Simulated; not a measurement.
# Notes on MgTl

```yaml
crystal:
  lattice:
    - [3.56986, 0.00000, 0.00000]
    - [0.00000, 3.56986, 0.00000]
    - [0.00000, 0.00000, 3.56986]
  atoms:
    - { symbol: Mg, position: [0.50000, 0.50000, 0.50000] }
    - { symbol: Tl, position: [0.00000, 0.00000, 0.00000] }
```

Single point with r2SCAN, no spin polarisation. Cutoff 500 eV, PAW datasets, 9×9×9 Γ-centred k mesh, fermi-dirac filling (width 0.1 eV).

Task: Is there a gap?

Result: It is a metal, with about 0.63 states/eV a cell as the mean within 0.25 eV of the Fermi level, mostly Tl p (70 %) and Tl s (16 %).

Task: How is the charge shared?

Result: Bader charges in e: Mg +1.47, Tl -1.47. In the mean Mg gives up most and Tl takes most.

Task: What is the formation energy?

Result: -0.03 eV an atom against the elements' usual phases (free molecules for gases, crystals otherwise, with no correction for O₂ or N₂), too near zero to call. Relaxing would lower it.

Task: What do density and ELF say about some of the short contacts?

Result: Mg–Tl at 3.09 Å: least valence density 0.11 e/Å³ and ELF 0.16 there. Mg–Mg at 3.57 Å: least valence density 0.08 e/Å³ and ELF 0.33 there. Tl–Tl at 3.57 Å: least valence density 0.12 e/Å³ and ELF 0.20 there. Both are smooth PAW fields, read partly inside the augmentation spheres.

Origin: a known structure type with other elements, at an estimated volume, so it need not be a known compound.

Time and hardware: the run behind this (2 atoms in its input) took 21 s (wall time) on one thread (processor not recorded). The program was a development build.
